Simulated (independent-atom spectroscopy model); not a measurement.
Peak areas are calculated for a homogeneous solid (computed cross sections, dipole angular factors, TPP-2M paths, tabulated binding energies of the elements, no chemical shifts). The TPP-2M gap parameter is set to 0, which shortens the paths if the solid is an insulator. Listed are full shells bound by more than 14 eV, with kinetic energy above 150 eV and area above 1 % of the strongest (a doublet is listed only if both partners pass the cuts on binding and kinetic energy, and then whole if its stronger partner passes 1 %); Auger lines and the 2s levels of N, O and F are left out, and shallow levels are bands in real solids. Conditions: photon energy 1486.7 eV, 54.7° between source and analyser; density 5.032 g/cm³.

Task: Which composition gives this spectrum?

```
binding energy (eV)  relative intensity
               24.1                 8.0
               25.4                 3.4
               30.3                 3.8
               44.3                 2.3
               52.0                 4.1
              162.5                27.5
              163.6                14.0
              182.4               100.0
              191.2                69.1
              230.9                34.6
              339.7                52.2
              346.2                18.3
              349.7                 9.4
              388.7                21.8
              438.4                13.7
              480.5                17.5
```

In this model the signal per atom, relative to the largest, is 1.00 for the peak at 182.4, 0.367 for the peak at 346.2, 0.173 for the peak at 230.9.

A. Ca₂YbS₃
B. Ca₂Yb₂S₃
C. Ca₂YbS₆
D. CaYb₂S₄

Result: D. Assignments: 24.1 Yb 5p3/2, 25.4 Ca 3p, 30.3 Yb 5p1/2, 44.3 Ca 3s, 52.0 Yb 5s, 162.5 S 2p3/2, 163.6 S 2p1/2, 182.4 Yb 4d5/2, 191.2 Yb 4d3/2, 230.9 S 2s, 339.7 Yb 4p3/2, 346.2 Ca 2p3/2, 349.7 Ca 2p1/2, 388.7 Yb 4p1/2, 438.4 Ca 2s, 480.5 Yb 4s. Intensity over signal per atom gives Yb 100.0/1.00 ≈ 100, Ca 18.3/0.367 ≈ 50, S 34.6/0.173 ≈ 200, in the ratio 2 : 1 : 4.
